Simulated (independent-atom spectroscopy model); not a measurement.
## Al: photoelectron survey

Material: Al, density 2.7 g/cm³ (nominal value). Simulated survey. Each area is atoms × Dirac-Hartree-Slater cross section × dipole angular factor (unpolarised light) × TPP-2M mean free path, with flat transmission and tabulated elemental binding energies, so there are no chemical shifts. The TPP-2M gap parameter is set to 0, which shortens the paths if the solid is an insulator. At this photon energy non-dipole terms are ignored and TPP-2M is extrapolated. Listed are full shells bound by more than 14 eV, with kinetic energy above 150 eV and area above 1 % of the strongest (a doublet is listed only if both partners pass the cuts on binding and kinetic energy, and then whole if its stronger partner passes 1 %); Auger lines and the 2s levels of N, O and F are left out, and shallow levels are bands in real solids.

Conditions: photon energy 2984.3 eV, 45° between source and analyser.

```
binding energy (eV)  assignment  relative intensity
               72.6       Al 2p                 4.4
              117.8       Al 2s                 9.8
             1559.0       Al 1s               100.0
```
